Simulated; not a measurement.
Ti₃GeC₂ (space group P6_3/mmc)

```
Ti3GeC2
1.0
    3.04180     0.00000     0.00000
   -1.52090     2.63427     0.00000
    0.00000     0.00000    17.53369
Ti Ge C
6 2 4
Direct
  0.66667   0.33333   0.86698
  0.33333   0.66667   0.13302
  0.33333   0.66667   0.36698
  0.66667   0.33333   0.63302
  0.00000   0.00000   0.00000
  0.00000   0.00000   0.50000
  0.00000   0.00000   0.75000
  0.00000   0.00000   0.25000
  0.66667   0.33333   0.42826
  0.33333   0.66667   0.57174
  0.33333   0.66667   0.92826
  0.66667   0.33333   0.07174
```

The atoms are displaced by Q × the pattern below (from a DFPT mode at Γ, largest move 1; Q in Å), at fixed cell. It is one choice among 2 degenerate patterns.

```
atom      x       y      z
----  -----  ------  -----
Ti1   0.000  -0.602  0.000
Ti2   0.000  -0.602  0.000
Ti3   0.000   0.602  0.000
Ti4   0.000   0.602  0.000
Ti5   0.000   1.000  0.000
Ti6   0.000  -1.000  0.000
C9    0.000  -0.096  0.000
C10   0.000  -0.096  0.000
C11   0.000   0.096  0.000
C12   0.000   0.096  0.000
```

Atoms not listed stay in place.

The numbers are results of LDA (plane waves to 420 eV, PAW, scalar-relativistic), not measurements. k mesh 14×14×3 (Γ-centred), Fermi-Dirac smearing 0.05 eV. With partly filled bands, energies and forces of such displacements shift with the k mesh and the smearing. This structure of Ti3GeC2 comes from the Materials Project and wasn't matched to a measured cell, so whether it has been observed is unchecked. Ti3GeC2 is run without spin polarisation. Ti3GeC2 was relaxed with its symmetry unable to fall.

```csv
Q (Å),−dE/dQ from forces (eV/Å)
-0.180,9.237
-0.150,7.707
-0.120,6.173
-0.090,4.634
-0.060,3.091
-0.030,1.546
0.000,0.000
0.030,-1.546
0.060,-3.091
0.090,-4.634
0.120,-6.173
0.150,-7.707
0.180,-9.237
```

Q: What harmonic wavenumber does the curvature at Q = 0 give?

A: 291 cm⁻¹. E″ = 51.55 eV/Å², M = Σ mᵢ|uᵢ|² = 165.6 u, ν̃ = 521.5·√(|E″|/M).

(A displaced cell: forces are minus the slopes of the energy, force constants its curvatures, and phonons follow from these.)
